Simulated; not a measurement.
A starting guess for ZrTa:

```
CELL_PARAMETERS angstrom
      3.10029     0.00000     0.00000
      0.00000     3.10029     0.00000
      0.00000     0.00000     4.29679
ATOMIC_POSITIONS crystal
  Ta 0.00000 0.00000 0.00000
  Zr 0.50000 0.50000 0.50000
```

Problem. What pressure does plane-wave PAW r²SCAN find here?

Solution. 0.4 GPa.

Problem. Cell and atoms are relaxed under the start's symmetry. What changes?

Solution. The volume shrinks by 1.1 % and the energy changes by -48 meV/atom; space group P4/mmm. Structure at the end of this first relaxation, on an 11×11×8 k-mesh:
```
CELL_PARAMETERS angstrom
      2.91439     0.00000     0.00000
      0.00000     2.91439     0.00000
      0.00000     0.00000     4.80723
ATOMIC_POSITIONS crystal
  Ta 0.00000 0.00000 0.00000
  Zr 0.50000 0.50000 0.50000
```

The start of the workflow was typed in or built on a structure type; neither database checked (COD, Materials Project) lists it. Its standing as an ambient phase is unchecked. The r²SCAN relaxation kept the symmetry of its start; whether a distortion lowers the energy is not shown. No spin polarisation was allowed. Spin–orbit coupling is left out wherever it is not named.

Potentials: the later of the program's two PAW sets.
